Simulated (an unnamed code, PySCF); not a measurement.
A design asks for dipole moment 0.28 to 0.39 D (ωB97X/def2-TZVPD, PySCF); atomisation energy De 650 to 880 kJ/mol (CCSD(T)/CBS(def2-TZVPPD,def2-QZVPPD), the unnamed code). Which of the computed substances qualify?

This is not unique; one that fits is 

| substance | dipole moment | atomisation energy De | conditions |
|---|---|---|---|
| H3Sn (SMILES [SnH3], multiplicity 2) | 0.32 D | 758.2 kJ/mol | gas phase, geometry B3LYP-D3(BJ)/def2-TZVPD; geometry B3LYP-D3(BJ)/def2-TZVP (unnamed code). Frozen core, no spin-orbit coupling |

Stability and synthesis are not judged here.
